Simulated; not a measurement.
This cell of ZrN (rock salt) is off equilibrium:

```xyz
4
Lattice="0.0000 4.5952 4.5952 2.2976 2.2976 4.5952 2.2976 2.2976 0.0000" Properties=species:S:1:pos:R:3 pbc="T T T"
N      0.0000     0.0000    -0.0357
N      2.2976     4.5952     2.3333
Zr     2.2976     2.2976     2.2043
Zr     2.2976     4.5952     4.6885
```

Method: PBE (plane waves to 420 eV, PAW, scalar-relativistic). k mesh 17×17×17 (Γ-centred), Fermi-Dirac smearing 0.05 eV. Compression counts positive. With partly filled bands, energies and forces of such displacements shift with the k mesh and the smearing. The PAW data are the program's earlier set. ZrN is run without spin polarisation. ZrN was relaxed with its symmetry unable to fall.

**Question.** What forces act on the atoms (eV/Å, Cartesian)?

**Answer.** 
```json
[
 {"atom": "N1", "Fx": "0.000", "Fy": "0.000", "Fz": "0.072"},
 {"atom": "N2", "Fx": "0.000", "Fy": "0.000", "Fz": "-0.072"},
 {"atom": "Zr3", "Fx": "0.000", "Fy": "0.000", "Fz": "1.649"},
 {"atom": "Zr4", "Fx": "0.000", "Fy": "0.000", "Fz": "-1.649"}
]
```

**Question.** What is the stress tensor (GPa)?

**Answer.** 
```
    0.0      0.0      0.0
    0.0      0.0      0.0
    0.0      0.0      3.7
```
The pressure, a third of the trace, is 1.2 GPa.

(A displaced cell: forces are minus the slopes of the energy, force constants its curvatures, and phonons follow from these.)
